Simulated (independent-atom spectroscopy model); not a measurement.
Calculated for a thin film: kinematic factor at the mean atomic weight, Rutherford cross section in the laboratory frame with L'Ecuyer screening, area = atoms × cross section. Energy loss, isotope splitting and nuclear resonances are left out, resolution is ideal, and atoms about as light as the ion give no peak. Conditions: 0.3 MeV ¹H ions, scattering angle 170°.

Q: Which composition gives this spectrum?

| energy (keV) | relative intensity |
| --- | --- |
| 233.6 | 6.3 |
| 290.3 | 62.3 |
| 292.5 | 100.0 |

In this model the signal per atom, relative to the largest, is 0.0157 for the peak at 233.6, 0.623 for the peak at 290.3, 1.00 for the peak at 292.5.

A. Tb₃SbO₇
B. Tb₂SbO₂
C. Tb₂Sb₂O₃
D. TbSbO₄

A: D. Assignments: 233.6 O, 290.3 Sb, 292.5 Tb. Intensity over signal per atom gives O 6.3/0.0157 ≈ 400, Sb 62.3/0.623 ≈ 100, Tb 100.0/1.00 ≈ 100, in the ratio 4 : 1 : 1.
